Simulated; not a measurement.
Relaxed-ion elastic tensor of Rb₂PdF₆ in space group Fm-3m (No. 225; Rb on 8c, Pd on 4a, F on 24e) in GPa (Voigt order), DFT-LDA with PAW potentials; density 4.65 g/cm³, 15.52 Å³ per atom.

```
      1     2     3     4     5     6
-  ----  ----  ----  ----  ----  ----
1  40.4  19.5  19.5   0.0   0.0   0.0
2  19.5  40.4  19.5   0.0   0.0   0.0
3  19.5  19.5  40.4   0.0   0.0   0.0
4   0.0   0.0   0.0  12.0   0.0   0.0
5   0.0   0.0   0.0   0.0  12.0   0.0
6   0.0   0.0   0.0   0.0   0.0  12.0
```

### Question
Is the crystal mechanically stable?

### Answer
Yes: the smallest eigenvalue of C is 12.0 GPa.

### Question
Work out the Voigt, Reuss and Hill averages.

### Answer
K_V = 26.5, K_R = 26.5, K_H = 26.5; G_V = 11.4, G_R = 11.4, G_H = 11.4 GPa.

### Question
Give Young's modulus, Poisson's ratio, Pugh's ratio and the universal anisotropy index.

### Answer
E = 9KG/(3K + G) = 29.9 GPa; ν = 0.31; K/G = 2.32 (ductile by the Pugh limit of 1.75); A_U = 5G_V/G_R + K_V/K_R − 6 = 0.02.

### Question
Estimate the sound speeds and the Debye temperature.

### Answer
v_l = √((K + 4G/3)/ρ) = 2990 m/s, v_t = √(G/ρ) = 1560 m/s, mean 1750 m/s; Θ = (h/k)(3n/4πV)^(1/3) v_m = 209 K.

### Question
Give the Zener ratio and Young's modulus along [100], [110] and [111].

### Answer
A = 2C44/(C11 − C12) = 1.15; 1/E = S11 − 2(S11 − S12 − S44/2)Γ with Γ = 0, 1/4, 1/3 gives 27.7, 30.4, 31.4 GPa.

### Question
Solve the Christoffel equation for the three sound speeds along [100], [110], [111].

### Answer
Eigenvalues of C_ijkl n_j n_l equal ρv². In km/s, slowest first: [100] 1.61, 1.61, 2.95; [110] 1.50, 1.61, 3.00; [111] 1.54, 1.54, 3.02.

The workflow started from a Materials Project entry (that database holds measured and hypothetical structures alike); the Crystallography Open Database files this formula in space group No. 225, but the cells were not matched. Whether it is the stable phase at ambient conditions was not checked. Symmetry was held in the LDA relaxation; phonons on a q-mesh show no instability. The run is not spin-polarised.

Potentials: the later of the program's two PAW sets.
